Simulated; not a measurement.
FGe₂:
```
CELL_PARAMETERS angstrom
      4.14851     0.00000     0.00000
     -2.07425     3.59271     0.00000
      0.00000     0.00000    41.00000
ATOMIC_POSITIONS crystal
  Ge 0.66667 0.33333 0.45176
  Ge 0.00000 0.00000 0.46963
  Ge 0.00000 0.00000 0.53037
  Ge 0.33333 0.66667 0.54824
  F  0.66667 0.33333 0.40878
  F  0.33333 0.66667 0.59122
```
The layer is periodic in x and y and isolated along z.

Relaxed with PBE.

**Question.** All from PBE in a plane-wave PAW code, unless another level is named. Give the highest zone-centre frequency.

**Answer.** 670 cm⁻¹.

**Question.** Give the dynamical stability at Γ.

**Answer.** no clearly imaginary mode.

Space group P-3m1 (diamond (111) sheet of 2 bilayers). The layer was typed in or built on a layer type; whether it exists free-standing was not checked. The cell was relaxed with PBE under the symmetry of its start. A small band overlap can be real or an error of a semilocal functional. As this level gives no gap, phonon frequencies hold no LO–TO term and depend on the k-mesh and smearing (Fermi–Dirac, 0.1 eV here).

Potentials: the later of the program's two PAW sets.
